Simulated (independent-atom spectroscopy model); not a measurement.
MnAs₂O₆: microprobe k-ratios

Material: MnAs₂O₆, density 5.318 g/cm³ (from a DFT-relaxed cell). Simulated microprobe data: single-scattering Monte Carlo (8000 tracks, Dirac elastic cross sections, Joy-Luo stopping), k-ratios against notional pure-element standards, absorption on the way out, no fluorescence or Coster-Kronig feeding. H to Be give no line. Absorption of lines under 1 keV comes from tables that are poor there, so their k-ratios are uncertain by tens of per cent; lines near an edge of the matrix are ill-defined too.

Beam 15 keV at normal incidence, take-off angle 52.5°.

```
 line  mass share (%)  k-ratio  k / mass fraction  escaping fraction  mean depth (nm)
Mn Kα            18.3    0.170               0.93               0.98              250
As Lα            49.8    0.365               0.73               0.64              340
 O Kα            31.9    0.196               0.61               0.38              360
```

Run: 1.8 s of CPU time on 1 thread of Intel(R) Xeon(R) Processor @ 2.60GHz (shared host), peak memory 0.87 GiB. The time includes the standards where they had not yet been cached.
